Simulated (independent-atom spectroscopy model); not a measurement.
X-ray reflectivity of Pd / TaN / Au / MgO

Model calculation of the specular X-ray reflectivity by Parratt recursion with Névot-Croce roughness and Henke factors; no beam divergence or background; θ is the grazing angle of incidence, not 2θ. Photon energy 10000 eV; layers from the top.

```tsv
layer	density (g/cm³)	thickness (nm)	roughness of its top (nm)
Pd	11.09	32.8	0.18
TaN	13.43	46.7	0.22
Au	17.16	4.24	0.54
MgO	3.58	substrate	0.25
```

(θ (°), log₁₀ R): (0.060, -0.01), (0.070, -0.01), (0.080, -0.01), (0.090, -0.01), (0.100, -0.01), (0.110, -0.02), (0.120, -0.02), (0.130, -0.02), (0.140, -0.02), (0.150, -0.02), (0.160, -0.03), (0.170, -0.03), (0.180, -0.03), (0.190, -0.03), (0.200, -0.03), (0.210, -0.04), (0.220, -0.04), (0.230, -0.04), (0.240, -0.05), (0.250, -0.05), (0.260, -0.05), (0.270, -0.06), (0.280, -0.06), (0.290, -0.07), (0.300, -0.08), (0.310, -0.09), (0.320, -0.10), (0.330, -0.11), (0.340, -0.14), (0.350, -0.18), (0.360, -0.27), (0.370, -0.44), (0.380, -0.57), (0.390, -0.66), (0.400, -0.81), (0.410, -0.94), (0.420, -1.00), (0.430, -1.01), (0.440, -1.10), (0.450, -1.17), (0.460, -1.29), (0.470, -1.41), (0.480, -1.36), (0.490, -1.44), (0.500, -1.47), (0.510, -1.42), (0.520, -1.58), (0.530, -1.72), (0.540, -1.63), (0.550, -1.77), (0.560, -1.89), (0.570, -1.69), (0.580, -1.72), (0.590, -1.96), (0.600, -1.88), (0.610, -1.81), (0.620, -2.09), (0.630, -2.22), (0.640, -1.95), (0.650, -2.01)

The reflectivity stays below one half from 0.37° on. Away from its ends the grid shows 6 minima deeper than 0.02 in log₁₀ R, and log₁₀ R is -2.0 at 0.65°.
